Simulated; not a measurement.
Y2NTe2:
```yaml
crystal:
  lattice:
    - [3.65470, 0.00000, 0.00000]
    - [-1.82735, 3.16506, 0.00000]
    - [0.00000, 0.00000, 41.00000]
  atoms:
    - { symbol: Te, position: [0.33333, 0.66667, 0.41267] }
    - { symbol: Y, position: [0.66667, 0.33333, 0.46749] }
    - { symbol: N, position: [0.00000, 0.00000, 0.50000] }
    - { symbol: Y, position: [0.33333, 0.66667, 0.53251] }
    - { symbol: Te, position: [0.66667, 0.33333, 0.58733] }
```
Free-standing layer in the xy plane with vacuum along z and no interaction between images.

Relaxed with PBE.

**Question.** All from the unnamed program at the PBE level (PAW), unless another level is named. Give the electronic character.

**Answer.** metallic.

**Question.** Next, the gap with spin–orbit coupling?

**Answer.** none.

**Question.** Next, the work function?

**Answer.** 4.92 eV.

Space group P-3m1 (M2XT2 MXene (fcc sites)-type). The layer was typed in or built on a layer type; whether it exists free-standing was not checked. Symmetry was held in the PBE relaxation; whether a distortion lowers the energy is not shown. The workflow began spin-polarised and lost its moments. Spin–orbit coupling is left out wherever it is not named.

Potentials: the later of the program's two PAW sets.
